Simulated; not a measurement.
AlIr:
```cif
data_Al4Ir4
_chemical_formula_sum 'Ir4 Al4'
_space_group_name_H-M_alt 'Fm-3m'
_space_group_IT_number 225
_space_group_name_Hall '-F 4 2 3'
_cell_length_a 5.04947
_cell_length_b 5.04947
_cell_length_c 5.04947
_cell_angle_alpha 90.000
_cell_angle_beta 90.000
_cell_angle_gamma 90.000
loop_
_atom_site_label
_atom_site_type_symbol
_atom_site_symmetry_multiplicity
_atom_site_Wyckoff_symbol
_atom_site_fract_x
_atom_site_fract_y
_atom_site_fract_z
_atom_site_occupancy
Ir1 Ir 4 a 0.00000 0.00000 0.00000 1
Al1 Al 4 b 0.50000 0.50000 0.50000 1
```
(The calculation used a cell of 2 atoms; values per cell refer to that cell.)

The unnamed program at the PBE level (PAW) gives no gap without spin–orbit coupling.

Task: What happens when spin–orbit coupling is switched on?

Result: A gap of about 0.12 eV opens (the smaller of those on the k-mesh and on the standard path; no search for the edges was made).

The start of the workflow was typed in or built on a structure type; neither database checked (COD, Materials Project) lists it. Its standing as an ambient phase is unchecked. The PBE relaxation kept the symmetry of its start; its stability against distortions is not shown here. No spin polarisation was allowed.

Potentials: the earlier of the program's two PAW sets.
